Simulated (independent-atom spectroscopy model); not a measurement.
# X-ray reflectivity of MoS₂ / Al₂O₃

Simulated: specular X-ray reflectivity by Parratt recursion with Névot-Croce roughness and Henke factors; no beam divergence or background; θ is the grazing angle of incidence, not 2θ. Photon energy 8047.8 eV; layers from the top.

```tsv
layer	density (g/cm³)	thickness (nm)	roughness of its top (nm)
MoS₂	4.5	17.5	0.95
Al₂O₃	3.95	substrate	0.43
```

| θ (°) | log₁₀ R |
| --- | --- |
| 0.1 | -0.02 |
| 0.15 | -0.03 |
| 0.2 | -0.04 |
| 0.25 | -0.07 |
| 0.3 | -0.40 |
| 0.35 | -1.02 |
| 0.4 | -1.58 |
| 0.45 | -1.80 |
| 0.5 | -2.01 |
| 0.55 | -2.33 |
| 0.6 | -2.65 |
| 0.65 | -2.78 |
| 0.7 | -2.88 |
| 0.75 | -3.09 |
| 0.8 | -3.40 |
| 0.85 | -3.61 |
| 0.9 | -3.65 |
| 0.95 | -3.74 |
| 1 | -3.99 |
| 1.05 | -4.33 |
| 1.1 | -4.48 |
| 1.15 | -4.45 |
| 1.2 | -4.54 |
| 1.25 | -4.84 |
| 1.3 | -5.27 |
| 1.35 | -5.36 |
| 1.4 | -5.24 |
| 1.45 | -5.32 |
| 1.5 | -5.69 |
| 1.55 | -6.36 |
| 1.6 | -6.28 |
| 1.65 | -6.00 |
| 1.7 | -6.08 |
| 1.75 | -6.52 |
| 1.8 | -7.85 |
| 1.85 | -7.13 |
| 1.9 | -6.72 |
| 1.95 | -6.79 |
| 2 | -7.22 |
| 2.05 | -8.23 |
| 2.1 | -7.67 |
| 2.15 | -7.35 |
| 2.2 | -7.40 |
| 2.25 | -7.73 |
| 2.3 | -8.12 |
| 2.35 | -8.01 |
| 2.4 | -7.87 |
| 2.45 | -7.93 |
| 2.5 | -8.13 |
| 2.55 | -8.32 |
| 2.6 | -8.33 |
| 2.65 | -8.32 |
| 2.7 | -8.39 |
| 2.75 | -8.52 |
| 2.8 | -8.63 |
| 2.85 | -8.69 |
| 2.9 | -8.73 |
| 2.95 | -8.80 |
| 3 | -8.90 |
| 3.05 | -8.99 |

The reflectivity stays below one half from 0.3° on. Away from its ends the grid shows 6 minima deeper than 0.02 in log₁₀ R, and log₁₀ R is -9.0 at 3.05°.
